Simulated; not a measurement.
Input:

Input:
```yaml
crystal:
  lattice:
    - [0.0, 2.7613024231, 2.7613024231]
    - [2.7613024231, 0.0, 2.7613024231]
    - [2.7613024231, 2.7613024231, 0.0]
  atoms:
    - { symbol: Na, position: [0.25, 0.25, 0.25] }
    - { symbol: Na, position: [0.75, 0.75, 0.75] }
    - { symbol: O, position: [0.0, 0.0, 0.0] }
kpoints:
  mp_grid: { grid: [9, 9, 9] }
hamiltonian:
  xc: pbesol
  pseudopotentials: { kind: paw }
scf:
  occupations: { method: fixed }
phonons:
  method: dfpt
  response_accuracy: low
  eigenvectors: true
  rigid_motions: translations
  dielectric: true
```

Output (shortened):

```
zone centre: on kpoints.mp_grid the ground state, and the responses unless they are solved on pairs of k-points, stand on 125 of the mesh's 729 k-points, …
Pseudopotentials: kind: paw
Pseudopotential: Na, paw, valence charge 9
Pseudopotential: O, paw, valence charge 6
Functional definition: PBEsol
Crystal: 3 atoms, lattice volume = 42.109 Å³
Basis set: ecut = 420 eV, 869 PW (Γ), exchange–correlation on 54×54×54 points (8 copies of the dense FFT grid, shifted against one another)
Bands: 16, of which v1, the nominal top of the filled ones, is band 12 counted from 1 (11 counted from 0)
Symmetry: 48 space group operations
k-points: 125 of 729 (irreducible under 4 space group operations, time reversal used)
PAW frozen core: Na, regenerated for the run's functional, and the local potential with it
PAW frozen core: O, regenerated for the run's functional, and the local potential with it
Initial wavefunctions: pseudopotential atomic-orbital guess
Eigensolver: davidson
Functional: x = pbesol(κ = 0.804, μ = 0.12345679012345678), c = pbesol(β = 0.046)
SCF iter   1: F=—  HF=-3513.689160 eV  |F-HF|=—  |Δ(HF+E_count)|=         —  Δρ=1.26e-2  dr2=6.25e-2  ethr=1.77e-3  ⟨swp⟩=4.1  Hψ=8154  notcnv=0  defer=158
all-band conjugate gradients solve this SCF's bands
preconditioner: auto → none
SCF iter   2: F=—  HF=-3513.685475 eV  |F-HF|=—  |Δ(HF+E_count)|=   3.69e-3  Δρ=1.19e-2  dr2=5.31e-2  ethr=2.60e-4  ⟨swp⟩=2.0  Hψ=3756  notcnv=0  defer=244
SCF iter   3: F=—  HF=-3513.673407 eV  |F-HF|=—  |Δ(HF+E_count)|=   1.21e-2  Δρ=9.28e-4  dr2=2.62e-4  ethr=2.21e-4  ⟨swp⟩=2.0  Hψ=2723  notcnv=0  defer=223
SCF iter   4: F=—  HF=-3513.673373 eV  |F-HF|=—  |Δ(HF+E_count)|=   3.34e-5  Δρ=2.00e-4  dr2=5.56e-6  ethr=1.09e-6  ⟨swp⟩=2.0  Hψ=3739  notcnv=0  defer=248
SCF iter   5: F=—  HF=-3513.673383 eV  |F-HF|=—  |Δ(HF+E_count)|=   9.63e-6  Δρ=9.53e-5  dr2=2.55e-6  ethr=2.32e-8  ⟨swp⟩=2.0  Hψ=3500  notcnv=0
SCF iter   6: F=—  HF=-3513.673383 eV  |F-HF|=—  |Δ(HF+E_count)|=   4.27e-7  Δρ=8.07e-6  dr2=1.54e-8  ethr=1.06e-8  ⟨swp⟩=2.0  Hψ=3248  notcnv=0
SCF iter   7: F=-3513.673383 eV  HF=-3513.673383 eV  |F-HF|=1.77e-11  |Δ(HF+E_count)|=   2.80e-9  Δρ=5.62e-7  dr2=5.33e-11  ethr=1.00e-12  ⟨swp⟩=6.0  Hψ=12528  notcnv=0
SCF 1 converged in 7 iterations: F = -3513.673383 eV  dr2 = 5.33e-11
NSCF: frozen V_eff on 6 k-points
DFPT response loops at Γ: preconditioner auto → none (the input reference at scf.mixing.eps_inf says where Resta's filter doesn't serve); β = 0.50 …
── the response to a field inside a basis, on 10×10×10 k-points: an SCF that follows is theirs, and a resumed run solves both again ──
Crystal: 3 atoms, lattice volume = 42.109 Å³
Bands: 13, of which v1, the nominal top of the filled ones, is band 12 counted from 1 (11 counted from 0)
k-points: 110 of 1000 (irreducible under 12 space group operations)
Initial density: handed on by an earlier stage of this run
Initial wavefunctions: pseudopotential atomic-orbital guess (no wavefunctions were taken with the density)
Eigensolver: Dense (110 Hₖ)
SCF iter   1: F=—  HF=-3513.674072 eV  |F-HF|=—  |Δ(HF+E_count)|=         —  Δρ=3.80e-4  dr2=1.11e-5  ethr=1.00e-1
all-band conjugate gradients don't solve this SCF's bands (scf.eigensolver.kind)
preconditioner: auto → none
SCF iter   2: F=—  HF=-3513.674074 eV  |F-HF|=—  |Δ(HF+E_count)|=   1.59e-6  Δρ=1.80e-4  dr2=8.17e-6  ethr=4.65e-8
SCF iter   3: F=—  HF=-3513.674074 eV  |F-HF|=—  |Δ(HF+E_count)|=   2.79e-7  Δρ=1.33e-4  dr2=3.38e-6  ethr=3.40e-8
SCF iter   4: F=-3513.674074 eV  HF=-3513.674074 eV  |F-HF|=1.12e-8  |Δ(HF+E_count)|=   3.71e-7  Δρ=1.11e-5  dr2=2.03e-8  ethr=1.41e-8
SCF 1 converged in 4 iterations: F = -3513.674074 eV  dr2 = 2.03e-8
DFPT response loops at Γ: mixed as the last ones told, above
SCF converged after 7 iterations
Free energy (F): -3513.673383 eV
Harris-Foulkes:  -3513.673383 eV  (|F-HF|=1.77e-11)
Internal energy: -3513.673383 eV  (E = F + TS)
E sigma→0 (E₀):  -3513.673383 eV
Fermi energy:    3.425486 eV
--- Per-component energies (eV) ---
  E_band       = -407.432505
  E_kinetic    = 416.790199
  E_local      = -2726.679717  (includes V_loc(G=0)·N_el)
  E_nonlocal   = 280.606646
  E_hartree    = 964.465226
  E_xc         = -151.116343
  E_vxc        = -194.766950  (∫ρ·V_xc dr)
  E_paw        = -658.408056  (= ΣΔE_a)
  E_vpaw       = -112.315838  (= ΣTr[D̂ρ^β])
  E_aug_tail   = 0.002452  (compensation charges beyond the density's cutoff)
  E_ewald      = -1639.478465
  E_core_change = 0.144675  (= ΣΔE_core)
  E_smearing   =  0.000000  (= −TS)
  E_closure    = 0.000000  (closes the sum)
  Σ components = -3513.673383   (vs F -3513.673383, Δ=0.00e0)
  [band-id]    e_kinetic+e_local+e_nonlocal+2·e_hartree+e_vxc+e_vpaw+e_augmentation_tail = -407.432755   (vs E_band -407.432505, Δ=-2.50e-4)
--- Band table (eV; the first three rows and the last of 125) ---
  k-point 0: bands = ["-46.1539", "-46.0637", "-18.3114", "-18.3114", "-18.3114", "-18.0946", "-18.0946", "-18.0946", "-11.1365", "3.4175", "3.4175", "3.4175", "5.3959", "16.3679", "16.3679", "16.3679"]
  k-point 1: bands = ["-46.1510", "-46.0663", "-18.3086", "-18.3056", "-18.3056", "-18.1090", "-18.1018", "-18.1018", "-11.1090", "3.0967", "3.4135", "3.4135", "5.8764", "15.3156", "15.9905", "15.9905"]
  k-point 2: bands = ["-46.1428", "-46.0738", "-18.3009", "-18.2886", "-18.2886", "-18.1460", "-18.1224", "-18.1224", "-11.0400", "2.5812", "3.4029", "3.4029", "6.8517", "13.6289", "15.1765", "15.1765"]
  k-point 124: bands = ["-46.1175", "-46.0973", "-18.3971", "-18.3379", "-18.2325", "-18.2034", "-18.1193", "-18.0590", "-10.8802", "2.3648", "2.8975", "3.2966", "8.8951", "11.5937", "13.0684", "14.2785"]
  band table: 16 of 16 bands, residual norms ≤ 1.0e-3 eV
--- Phonons (Γ-DFPT): 2 representative perturbations + reference, on 125 of 729 k-points (Σ response iterations 6) ---
  k mesh reduced under 4 symmetry operations, with k and −k counted as one. Each operation leaves every solved perturbation unchanged …
  ASR residual: 4.276e-4 → 0.000e0 eV/Å²; symmetrization residual: 8.461e-5 eV/Å²
  ASR residual per site (eV/Å²): 4.28e-4 4.28e-4 1.31e-4
  Γ frequencies (cm⁻¹): 0.00 0.00 0.00 238.94 238.94 238.94 279.36 279.36 279.36
  ε∞ (high-frequency dielectric tensor):
        3.235659     0.000000     0.000000
        0.000000     3.235659     0.000000
        0.000000     0.000000     3.235659
  ε⁰ (static dielectric tensor: ions relaxed, cell fixed):
        7.352945     0.000000     0.000000
        0.000000     7.352945     0.000000
        0.000000     0.000000     7.352945
  ε⁰ − ε∞ (ionic part):
        4.117286     0.000000     0.000000
        0.000000     4.117286     0.000000
        0.000000     0.000000     4.117286
  softest optical mode at Γ: 238.94 cm⁻¹; the repairs (sum rule, projections) moved no ω² at Γ by more than (4.24 cm⁻¹)²
  Born effective charges Z* (e; rows j = field, columns β = displacement):
    site 0:
         0.90329    0.00000    0.00000
         0.00000    0.90329    0.00000
         0.00000    0.00000    0.90329
    site 1:
         0.90329    0.00000    0.00000
         0.00000    0.90329    0.00000
         0.00000    0.00000    0.90329
    site 2:
        -1.80658    0.00000    0.00000
         0.00000   -1.80658    0.00000
         0.00000    0.00000   -1.80658
  Z* charge neutrality: 1.489e-3 e pre-enforcement
  solved inside a basis spanned on kpoints, on 10×10×10 k-points, its susceptibility summed on 14×14×14 …
  optical modes at Γ without the LO–TO term, one row a degenerate level:
      ω (cm⁻¹)  modes    IR ((D/Å)²/amu)
        238.94      3             0.0000
        279.36      3            19.0318
  optical modes at Γ + LO–TO along q̂ = [1.0000, 0.0000, 0.0000]:
      ω (cm⁻¹)  modes    IR ((D/Å)²/amu)
        238.94      3             0.0000
        279.36      2            12.6879
        421.13      1             6.3439
  optical modes at Γ + LO–TO along q̂ = [0.0000, 1.0000, 0.0000]:
      ω (cm⁻¹)  modes    IR ((D/Å)²/amu)
        238.94      3             0.0000
        279.36      2            12.6879
        421.13      1             6.3439
  optical modes at Γ + LO–TO along q̂ = [0.0000, 0.0000, 1.0000]:
      ω (cm⁻¹)  modes    IR ((D/Å)²/amu)
        238.94      3             0.0000
        279.36      2            12.6879
        421.13      1             6.3439
```

Cost: about 60 core-seconds (a rough figure) on shared cores.

Space group Fm-3m (anti-fluorite). Symmetry was held in the PBEsol relaxation; of distortions, only those at the zone centre were tested.

Potentials: the later of the program's two PAW sets.

The program is a plane-wave DFT code.
